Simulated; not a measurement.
A starting guess for AlGaAs2:

```yaml
crystal:
  lattice:
    - [4.00010, 0.00000, 0.00000]
    - [0.00000, 4.00010, 0.00000]
    - [0.00000, 0.00000, 11.31400]
  atoms:
    - { symbol: Ga, position: [0.50000, 0.00000, 0.87517] }
    - { symbol: As, position: [0.00000, 0.00000, 0.00000] }
    - { symbol: Ga, position: [0.00000, 0.50000, 0.12483] }
    - { symbol: As, position: [0.50000, 0.50000, 0.24966] }
    - { symbol: Al, position: [0.50000, 0.00000, 0.37466] }
    - { symbol: As, position: [0.00000, 0.00000, 0.50000] }
    - { symbol: Al, position: [0.00000, 0.50000, 0.62534] }
    - { symbol: As, position: [0.50000, 0.50000, 0.75034] }
```

Q: What pressure and largest force component does PBEsol in a plane-wave PAW code find here?

A: 0.4 GPa and 0.03 eV/Å.

Q: Cell and atoms are relaxed under the start's symmetry. What changes?

A: The volume grows by 0.5 % and the energy changes by 0 meV/atom; space group P-4m2. Structure at the end of this first relaxation, on a coarse k-mesh:
```yaml
crystal:
  lattice:
    - [4.01205, 0.00000, 0.00000]
    - [0.00000, 4.01205, 0.00000]
    - [0.00000, 0.00000, 11.30817]
  atoms:
    - { symbol: Ga, position: [0.50000, 0.00000, 0.87538] }
    - { symbol: As, position: [0.00000, 0.00000, 0.00000] }
    - { symbol: Ga, position: [0.00000, 0.50000, 0.12462] }
    - { symbol: As, position: [0.50000, 0.50000, 0.24971] }
    - { symbol: Al, position: [0.50000, 0.00000, 0.37467] }
    - { symbol: As, position: [0.00000, 0.00000, 0.50000] }
    - { symbol: Al, position: [0.00000, 0.50000, 0.62533] }
    - { symbol: As, position: [0.50000, 0.50000, 0.75029] }
```

The start of the workflow was typed in or built on a structure type; neither database checked (COD, Materials Project) lists it. Its standing as an ambient phase is unchecked. The cell was relaxed with PBEsol under the symmetry of its start; whether a distortion lowers the energy is not shown.

Potentials: the earlier of the program's two PAW sets. The files were generated under PBE; for other functionals the program regenerates the frozen cores, and for LDA and PBEsol the local potential too.
